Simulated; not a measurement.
Given:

Relaxed InI (space group Cmcm):

```yaml
crystal:
  lattice:
    - [2.43565, -6.52063, 0.00000]
    - [2.43565, 6.52063, 0.00000]
    - [0.00000, 0.00000, 4.93259]
  atoms:
    - { symbol: In, position: [0.39417, 0.60583, 0.75000] }
    - { symbol: In, position: [0.60583, 0.39417, 0.25000] }
    - { symbol: I, position: [0.14370, 0.85630, 0.75000] }
    - { symbol: I, position: [0.85630, 0.14370, 0.25000] }
```

In this cell atom 3 (I, nearest neighbour In at 3.266 Å; its periodic images, 4.9 Å or more away, move with it) is moved by s along Cartesian z, unit vector (0.000, 0.000, 1.000); all other atoms and the cell stay fixed.

Computed with PBE (plane waves to 420 eV, PAW, scalar-relativistic). k mesh 6×6×6 (Γ-centred), Fermi-Dirac smearing 0.05 eV. The energy includes the smearing's −TS. InI was relaxed with its symmetry unable to fall. Spin-orbit coupling is left out, though I is heavy. ΔE is measured from the undisplaced structure.

The scan covers s from -0.980 to 0.980 Å in 11 points.

Q: Is the energy the same for equal positive and negative displacements?

A: Even: the same for both signs. With its periodic images moving along, the atom's site symmetry in this cell is mm2.

Q: What force acts on the atom along the line at s = -0.980 Å?

A: 1.42 eV/Å.

Q: What is the energy change at s = 0.980 Å?

A: 551 meV/cell.

Q: What is the force constant k = d²E/ds² of this move at s = 0?

A: 0.72 eV/Å².

(A displaced cell: forces are minus the slopes of the energy, force constants its curvatures, and phonons follow from these.)
